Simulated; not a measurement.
Relaxed-ion elastic tensor of Mg in space group Fd-3m (No. 227; Mg on 8a, Mg on 16d) in GPa (Voigt order), DFT-PBEsol with PAW potentials; density 1.73 g/cm³, 23.33 Å³ per atom.

```tsv
	1	2	3	4	5	6
1	56.9	24.5	24.5	0.0	0.0	0.0
2	24.5	56.9	24.5	0.0	0.0	0.0
3	24.5	24.5	56.9	0.0	0.0	0.0
4	0.0	0.0	0.0	21.1	0.0	0.0
5	0.0	0.0	0.0	0.0	21.1	0.0
6	0.0	0.0	0.0	0.0	0.0	21.1
```

Question: Is the crystal mechanically stable?

Answer: Yes: the smallest eigenvalue of C is 21.1 GPa.

Question: Work out the Voigt, Reuss and Hill averages.

Answer: K_V = 35.3, K_R = 35.3, K_H = 35.3; G_V = 19.2, G_R = 18.8, G_H = 19.0 GPa.

Question: Give Young's modulus, Poisson's ratio, Pugh's ratio and the universal anisotropy index.

Answer: E = 9KG/(3K + G) = 48.3 GPa; ν = 0.27; K/G = 1.86 (ductile by the Pugh limit of 1.75); A_U = 5G_V/G_R + K_V/K_R − 6 = 0.09.

Question: Estimate the sound speeds and the Debye temperature.

Answer: v_l = √((K + 4G/3)/ρ) = 5920 m/s, v_t = √(G/ρ) = 3310 m/s, mean 3690 m/s; Θ = (h/k)(3n/4πV)^(1/3) v_m = 384 K.

Question: Give the Zener ratio and Young's modulus along [100], [110] and [111].

Answer: A = 2C44/(C11 − C12) = 1.30; 1/E = S11 − 2(S11 − S12 − S44/2)Γ with Γ = 0, 1/4, 1/3 gives 42.2, 49.7, 52.9 GPa.

The start of the workflow was typed in or built on a structure type; neither database checked (COD, Materials Project) lists it. It is not the phase usual at ambient conditions (space group No. 194). The cell was relaxed with PBEsol under the symmetry of its start; of distortions, only those at the zone centre were tested. As this level gives no gap, shear constants depend on the k-mesh and smearing (Fermi–Dirac, 0.1 eV here).

Potentials: the earlier of the program's two PAW sets. The files were generated under PBE; for other functionals the program regenerates the frozen cores, and for LDA and PBEsol the local potential too.
